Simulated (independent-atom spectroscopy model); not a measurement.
Simulated ion backscattering from a thin film (Rutherford cross sections with L'Ecuyer screening, mean atomic weights, no energy loss or resonances); ideal resolution, and atoms about as light as the ion give no peak. Conditions: 3 MeV ⁷Li ions, scattering angle 170°.

Question: Which composition gives this spectrum?

```
energy (keV)  relative intensity
        1866                17.5
        2009                46.5
        2513               100.0
```

In this model the signal per atom, relative to the largest, is 0.175 for the peak at 1866, 0.233 for the peak at 2009, 1.00 for the peak at 2513.

A. GdGa₂Co
B. GdGaCo
C. Gd₂Ga₈Co
D. Gd₄Ga₁₆Co₃

Answer: A. Assignments: 1866 Co, 2009 Ga, 2513 Gd. Intensity over signal per atom gives Co 17.5/0.175 ≈ 100, Ga 46.5/0.233 ≈ 200, Gd 100.0/1.00 ≈ 100, in the ratio 1 : 2 : 1.
